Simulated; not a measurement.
Input file for the program:

Input:
```yaml
crystal:
  lattice:
    - [3.6249914305, 0.0, 0.0]
    - [-1.8124957152, 3.1393346673, 0.0]
    - [0.0, 0.0, 5.847863]
  atoms:
    - { symbol: Zr, position: [0.0, 0.0, 0.0] }
    - { symbol: S, position: [0.3333333333, 0.6666666667, 0.252] }
    - { symbol: S, position: [0.6666666667, 0.3333333333, 0.748] }
kpoints:
  mp_grid: { grid: [8, 8, 4] }
basis: { xc_grid: 2 }
hamiltonian:
  xc: pbe
  pseudopotentials: { kind: paw }
scf:
  occupations: { method: gaussian, width: 0.05 }
relax:
  f_tol: 0.02
  max_steps: 150
  cell: {}
output: { eigenvalues: true }
```

Output (shortened):

```
Pseudopotential: Zr, paw, valence charge 12
Pseudopotential: S, paw, valence charge 6
Functional definition: PBE
Crystal: 3 atoms, lattice volume = 66.549 Å³
Basis set: ecut = 420 eV, 1303 PW (Γ), exchange–correlation on 50×50×80 points (8 copies of the dense FFT grid, shifted against one another)
Bands: 16, of which v1, the nominal top of the filled ones, is band 12 counted from 1 (11 counted from 0)
Symmetry: 12 space group operations
Space group: P-3m1 (ITA 164), of the structure as read, at distance tolerance 4.1e-5 Å
k-points: 35 of 256
SCF 1 converged in 6 iterations: F = -5992.593086 eV  dr2 = 1.77e-8
relax step   1: F+E_penalty+E_count = -5992.59308640 eV  Δ(F+E_penalty+E_count) = +0.000e0 eV  max|allowed force component| = 7.226e-2 eV/Å  Δτ_max = 0.0000 Å  P = +2.426 GPa  Ω = 66.549 Å³  (6 SCF iters, dr2 threshold 1.00e-7 eV, accepted)
Crystal: 3 atoms, lattice volume = 75.570 Å³
Basis set: ecut = 420 eV, 1473 PW (Γ), exchange–correlation on 50×50×80 points (8 copies of the dense FFT grid, shifted against one another)
SCF 2 converged in 7 iterations: F = -5992.592501 eV  dr2 = 4.86e-8
relax step   2: F+E_penalty+E_count = -5992.59250054 eV  Δ(F+E_penalty+E_count) = +5.859e-4 eV  max|allowed force component| = 4.017e-1 eV/Å  Δτ_max = 0.1719 Å  P = -0.022 GPa  Ω = 75.570 Å³  energy of the carried Pulay correction = -8.942e-4 eV  (7 SCF …
Crystal: 3 atoms, lattice volume = 73.282 Å³
Basis set: ecut = 420 eV, 1401 PW (Γ), exchange–correlation on 50×50×80 points (8 copies of the dense FFT grid, shifted against one another)
SCF 3 converged in 6 iterations: F = -5992.640317 eV  dr2 = 6.17e-8
relax step   3: F+E_penalty+E_count = -5992.64031701 eV  Δ(F+E_penalty+E_count) = -4.782e-2 eV  max|allowed force component| = 7.529e-2 eV/Å  Δτ_max = 0.0675 Å  P = -0.584 GPa  Ω = 73.282 Å³  energy of the carried Pulay correction = -6.783e-4 eV  (6 SCF …
Crystal: 3 atoms, lattice volume = 73.552 Å³
Basis set: ecut = 420 eV, 1449 PW (Γ), exchange–correlation on 50×50×80 points (8 copies of the dense FFT grid, shifted against one another)
SCF 4 converged in 5 iterations: F = -5992.645302 eV  dr2 = 7.57e-8
relax step   4: F+E_penalty+E_count = -5992.64530206 eV  Δ(F+E_penalty+E_count) = -4.985e-3 eV  max|allowed force component| = 1.084e-2 eV/Å  Δτ_max = 0.0158 Å  P = +0.154 GPa  Ω = 73.552 Å³  energy of the carried Pulay correction = -7.041e-4 eV  (5 SCF …
Crystal: 3 atoms, lattice volume = 74.697 Å³
Basis set: ecut = 420 eV, 1485 PW (Γ), exchange–correlation on 50×50×80 points (8 copies of the dense FFT grid, shifted against one another)
SCF 5 converged in 6 iterations: F = -5992.647526 eV  dr2 = 2.74e-8
relax step   5: F+E_penalty+E_count = -5992.64752585 eV  Δ(F+E_penalty+E_count) = -2.224e-3 eV  max|allowed force component| = 2.302e-2 eV/Å  Δτ_max = 0.0240 Å  P = +0.325 GPa  Ω = 74.697 Å³  energy of the carried Pulay correction = -8.127e-4 eV  (6 SCF …
Crystal: 3 atoms, lattice volume = 76.299 Å³
Basis set: ecut = 420 eV, 1497 PW (Γ), exchange–correlation on 50×50×80 points (8 copies of the dense FFT grid, shifted against one another)
SCF 6 converged in 6 iterations: F = -5992.648892 eV  dr2 = 2.12e-8
relax step   6: F+E_penalty+E_count = -5992.64889241 eV  Δ(F+E_penalty+E_count) = -1.367e-3 eV  max|allowed force component| = 1.940e-2 eV/Å  Δτ_max = 0.0266 Å  P = +0.190 GPa  Ω = 76.299 Å³  energy of the carried Pulay correction = -9.617e-4 eV  (6 SCF …
Crystal: 3 atoms, lattice volume = 77.101 Å³
Basis set: ecut = 420 eV, 1533 PW (Γ), exchange–correlation on 50×50×80 points (8 copies of the dense FFT grid, shifted against one another)
SCF 7 converged in 6 iterations: F = -5992.649092 eV  dr2 = 4.81e-9
relax step   7: F+E_penalty+E_count = -5992.64909198 eV  Δ(F+E_penalty+E_count) = -1.996e-4 eV  max|allowed force component| = 3.424e-3 eV/Å  Δτ_max = 0.0114 Å  P = +0.036 GPa  Ω = 77.101 Å³  energy of the carried Pulay correction = -1.035e-3 eV  (6 SCF …
Crystal: 3 atoms, lattice volume = 77.298 Å³
SCF 8 converged in 7 iterations: F = -5992.649086 eV  dr2 = 2.16e-11
relax step   8: F+E_penalty+E_count = -5992.64908575 eV  Δ(F+E_penalty+E_count) = +6.229e-6 eV  max|allowed force component| = 3.754e-4 eV/Å  Δτ_max = 0.0028 Å  P = +0.002 GPa  Ω = 77.298 Å³  energy of the carried Pulay correction = -1.053e-3 eV  (7 SCF iters, accepted)
Crystal: 3 atoms, lattice volume = 77.298 Å³
Basis set: ecut = 420 eV, 1533 PW (Γ), exchange–correlation on 50×50×90 points (8 copies of the dense FFT grid, shifted against one another)
SCF 9 converged in 6 iterations: F = -5992.651697 eV  dr2 = 8.29e-12
relax step   9: F+E_penalty+E_count = -5992.65169698 eV  Δ(F+E_penalty+E_count) = -2.611e-3 eV  max|allowed force component| = 4.503e-4 eV/Å  Δτ_max = 0.0000 Å  P = +0.039 GPa  Ω = 77.298 Å³  stress off target by 8.66e-2 GPa  SCF on the basis re-selected at …
Crystal: 3 atoms, lattice volume = 78.419 Å³
Basis set: ecut = 420 eV, 1535 PW (Γ), exchange–correlation on 50×50×90 points (8 copies of the dense FFT grid, shifted against one another)
SCF 10 converged in 6 iterations: F = -5992.652026 eV  dr2 = 1.09e-8
relax step  10: F+E_penalty+E_count = -5992.65202566 eV  Δ(F+E_penalty+E_count) = -3.287e-4 eV  max|allowed force component| = 3.588e-3 eV/Å  Δτ_max = 0.0184 Å  P = +0.019 GPa  Ω = 78.419 Å³  energy of the carried Pulay correction = -1.010e-4 eV  (6 SCF …
Crystal: 3 atoms, lattice volume = 79.258 Å³
Basis set: ecut = 420 eV, 1547 PW (Γ), exchange–correlation on 50×50×90 points (8 copies of the dense FFT grid, shifted against one another)
SCF 11 converged in 6 iterations: F = -5992.652065 eV  dr2 = 7.99e-9
relax step  11: F+E_penalty+E_count = -5992.65206533 eV  Δ(F+E_penalty+E_count) = -3.967e-5 eV  max|allowed force component| = 6.041e-3 eV/Å  Δτ_max = 0.0131 Å  P = +0.012 GPa  Ω = 79.258 Å³  energy of the carried Pulay correction = -1.823e-4 eV  (6 SCF …
Crystal: 3 atoms, lattice volume = 79.740 Å³
SCF 12 converged in 8 iterations: F = -5992.652023 eV  dr2 = 5.09e-12
relax step  12: F+E_penalty+E_count = -5992.65202262 eV  Δ(F+E_penalty+E_count) = +4.271e-5 eV  max|allowed force component| = 9.026e-3 eV/Å  Δτ_max = 0.0081 Å  P = +0.016 GPa  Ω = 79.740 Å³  energy of the carried Pulay correction = -2.321e-4 eV  (8 SCF iters, accepted)
Crystal: 3 atoms, lattice volume = 79.566 Å³
SCF 13 converged in 7 iterations: F = -5992.652054 eV  dr2 = 1.74e-11
relax step  13: F+E_penalty+E_count = -5992.65205351 eV  Δ(F+E_penalty+E_count) = -3.089e-5 eV  max|allowed force component| = 1.484e-4 eV/Å  Δτ_max = 0.0032 Å  P = +0.001 GPa  Ω = 79.566 Å³  energy of the carried Pulay correction = -2.139e-4 eV  (7 SCF iters, accepted)
Crystal: 3 atoms, lattice volume = 79.566 Å³
Basis set: ecut = 420 eV, 1547 PW (Γ), exchange–correlation on 50×50×96 points (8 copies of the dense FFT grid, shifted against one another)
SCF 14 converged in 5 iterations: F = -5992.652288 eV  dr2 = 5.62e-12
relax step  14: F+E_penalty+E_count = -5992.65228762 eV  Δ(F+E_penalty+E_count) = -2.341e-4 eV  max|allowed force component| = 3.644e-5 eV/Å  Δτ_max = 0.0000 Å  P =  0.000 GPa  Ω = 79.566 Å³  stress off target by 3.03e-3 GPa  SCF on the basis re-selected at …
SCF converged after 5 iterations
Stability not checked: this state was not tested for a lower state beside it, because too few of the mixer's solves of this state at the end of the SCF gave a …
Free energy (F): -5992.652288 eV
Harris-Foulkes:  -5992.652288 eV  (|F-HF|=0.00e0)
Internal energy: -5992.652288 eV  (E = F + TS)
E sigma→0 (E₀):  -5992.652288 eV
Fermi energy:    5.567349 eV
--- Per-component energies (eV) ---
  E_band       = -210.743056
  E_kinetic    = 545.622961
  E_local      = -1712.485852  (includes V_loc(G=0)·N_el)
  E_nonlocal   = 134.495225
  E_hartree    = 638.565856
  E_xc         = -356.450685
  E_vxc        = -366.367703  (∫ρ·V_xc dr)
  E_paw        = -4153.773662  (= ΣΔE_a)
  E_vpaw       = -89.139344  (= ΣTr[D̂ρ^β])
  E_aug_tail   = 0.000027  (compensation charges beyond the density's cutoff)
  E_ewald      = -1088.626158
  E_smearing   =  0.000000  (= −TS)
  E_closure    =  0.000000  (closes the sum)
  Σ components = -5992.652288   (vs F -5992.652288, Δ=0.00e0)
--- Forces (eV/Å), atoms counted from 1 ---
  atom   1  Zr     0.00000000     0.00000000     0.00000000
  atom   2  S      0.00000000     0.00000000     0.00003644
  atom   3  S      0.00000000     0.00000000    -0.00003644
  max |Σ_I F_I| component: 4.63e-17 eV/Å
--- Stress (GPa, compression-positive) ---
       -0.001550       0.000000       0.000000
        0.000000      -0.001550       0.000000
        0.000000       0.000000       0.003028
  P = ⅓ Tr σ =  0.0000 GPa ( 0.000 kbar)
--- Band table (eV; the first three rows and the last of 35) ---
  k-point 0: bands = ["-43.8949", "-21.9485", "-21.8024", "-21.8024", "-7.3764", "-6.1713", "1.1628", "2.3874", "2.3874", "4.6015", "4.9992", "4.9992", "6.6847", "6.6847", "7.5035", "10.1790"]
  k-point 1: bands = ["-43.8949", "-21.9485", "-21.8024", "-21.8024", "-7.3535", "-6.2087", "1.3275", "2.3901", "2.3901", "4.2233", "4.9884", "4.9884", "6.6819", "6.6819", "7.6596", "10.2181"]
  k-point 2: bands = ["-43.8949", "-21.9485", "-21.8024", "-21.8024", "-7.3292", "-6.2473", "1.5256", "2.3929", "2.3929", "3.8481", "4.9776", "4.9776", "6.6790", "6.6790", "7.7717", "10.2580"]
  k-point 34: bands = ["-43.8754", "-22.0030", "-21.9350", "-21.8884", "-6.3077", "-6.1433", "1.4691", "1.8466", "2.4141", "3.1028", "3.2022", "3.6561", "7.2134", "8.0977", "8.2341", "10.1003"]
--- Relaxed structure (12 steps of the walk, 12 accepted, 2 SCFs on fresh bases) ---
  F+E_penalty+E_count = -5992.65228762 eV   max|allowed force component| = 3.644e-5 eV/Å   (the final SCF, on the basis selected at the relaxed cell)
  cell:  # Å, volume = 79.5655 Å³
    - [3.6859882821727243, -2.935327766432309e-11, 4.646375732833656e-17]
    - [-1.8429941410609416, 3.1921594904280193, -2.323187866416831e-17]
    - [7.495567714610612e-17, 0.0, 6.7621735064956425]
  atoms:
    - { symbol: Zr, position: [0.0, 0.0, -1.4832114534632626e-18] }
    - { symbol: S, position: [0.3333333333333332, 0.6666666666666665, 0.21411118225149298] }
    - { symbol: S, position: [0.6666666666666665, 0.33333333333333326, 0.7858888177485068] }
```

Cost: very roughly 40 core-seconds on shared cores.

Symmetry was held in the PBE relaxation. No spin polarisation was allowed. A crystal of weakly bound layers computed without a dispersion correction: the cell and the soft elastic constants depend strongly on that. Scalar-relativistic: spin–orbit coupling is off unless named, which matters more the heavier the elements.

Potentials: the later of the program's two PAW sets.

The program is a plane-wave DFT code.
